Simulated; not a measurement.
According to plane-wave PAW PBEsol, Mo2N in the anti-anatase structure (I4_1/amd) relaxes to a = 4.214 Å, c = 7.951 Å. N has 6 nearest neighbours from 2.07 Å (octahedral). Against the elements it lies at -0.40 eV/atom, with no fitted shifts.

Electronic character: metallic (no gap). Gap from PBEsol with spin–orbit coupling: none (metallic).

An equation-of-state fit gives a bulk modulus of 313 GPa. The highest mode at Γ lies at 641 cm⁻¹.

The first step of the workflow began from a Materials Project structure, measured or hypothetical; the Crystallography Open Database files this formula in space group No. 141, but the cells were not matched. Its standing as an ambient phase is unchecked. The cell was relaxed with PBEsol under the symmetry of its start; of distortions, only those at the zone centre were tested, and some modes there are weakly imaginary. The run is not spin-polarised. As this level gives no gap, phonon frequencies hold no LO–TO term and depend on the k-mesh and smearing (Fermi–Dirac, 0.1 eV here). The references are the lowest solids computed at this level, not always the standard phases (solids in place of the gases). Spin–orbit coupling is left out wherever it is not named.

Potentials: the earlier of the program's two PAW sets. The files were generated under PBE; for other functionals the program regenerates the frozen cores, and for LDA and PBEsol the local potential too.
